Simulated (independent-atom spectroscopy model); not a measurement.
Peak areas are calculated for a homogeneous solid (computed cross sections, dipole angular factors, TPP-2M paths, tabulated binding energies of the elements, no chemical shifts). The TPP-2M gap parameter is set to 0, which shortens the paths if the solid is an insulator. Listed are full shells bound by more than 14 eV, with kinetic energy above 150 eV and area above 1 % of the strongest (a doublet is listed only if both partners pass the cuts on binding and kinetic energy, and then whole if its stronger partner passes 1 %); Auger lines and the 2s levels of N, O and F are left out, and shallow levels are bands in real solids. Conditions: photon energy 1486.7 eV, 90° between source and analyser; density 8.847 g/cm³.

Problem. Every element of the compound shows at least one peak. Which elements are present, and in what ratio?

| binding energy (eV) | relative intensity |
| --- | --- |
| 26.3 | 7.5 |
| 49.9 | 2.7 |
| 63.9 | 20.1 |
| 109.8 | 6.4 |
| 153.6 | 90.9 |
| 293.2 | 32.2 |
| 333.5 | 14.4 |
| 405.2 | 78.7 |
| 411.9 | 54.3 |
| 414.2 | 12.2 |
| 618.4 | 52.5 |
| 652.6 | 25.1 |
| 772.0 | 17.8 |
| 1292.0 | 100.0 |
| 1333.0 | 61.2 |

In this model the signal per atom, relative to the largest, is 1.00 for the peak at 1292.0, 0.787 for the peak at 405.2.

Solution. DyCd. Assignments: 26.3 Dy 5p, 49.9 Dy 5s, 63.9 Cd 4p, 109.8 Cd 4s, 153.6 Dy 4d, 293.2 Dy 4p3/2, 333.5 Dy 4p1/2, 405.2 Cd 3d5/2, 411.9 Cd 3d3/2, 414.2 Dy 4s, 618.4 Cd 3p3/2, 652.6 Cd 3p1/2, 772.0 Cd 3s, 1292.0 Dy 3d5/2, 1333.0 Dy 3d3/2. Intensity over signal per atom gives Dy 100.0/1.00 ≈ 100, Cd 78.7/0.787 ≈ 100, in the ratio 1 : 1.
